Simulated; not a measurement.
Data:

SiGe:
```cif
data_GeSi
_chemical_formula_sum 'Ge1 Si1'
_space_group_name_H-M_alt 'P 1'
_space_group_IT_number 1
_cell_length_a 3.19729
_cell_length_b 3.19729
_cell_length_c 3.19729
_cell_angle_alpha 90.000
_cell_angle_beta 90.000
_cell_angle_gamma 90.000
loop_
_space_group_symop_operation_xyz
  'x, y, z'
loop_
_atom_site_label
_atom_site_type_symbol
_atom_site_fract_x
_atom_site_fract_y
_atom_site_fract_z
_atom_site_occupancy
Ge1 Ge 0.00000 0.00000 0.00000 1
Si1 Si 0.50000 0.50000 0.50000 1
```

This is the PBEsol-relaxed structure.

All from PBEsol (plane waves, PAW), unless another level is named. Predict the electronic character.

metallic (no gap).

Next, the density of states at the Fermi level?

0.48 states/eV per atom (mean over ±0.08 eV).

Next, the formation energy from the elements (no fitted shifts)?

0.41 eV/atom.

Predict the gap with spin–orbit coupling.

none (metallic).

Space group Pm-3m (CsCl type). The cell is a constructed one: a structure type filled with these elements; neither database checked (COD, Materials Project) lists it. Its standing as an ambient phase is unchecked. Symmetry was held in the PBEsol relaxation. At this level the phase is mechanically unstable. The references are the lowest solids computed at this level, not always the standard phases. Scalar-relativistic: spin–orbit coupling is off unless named, which matters more the heavier the elements.

Potentials: the earlier of the program's two PAW sets. The files were generated under PBE; for other functionals the program regenerates the frozen cores, and for LDA and PBEsol the local potential too.
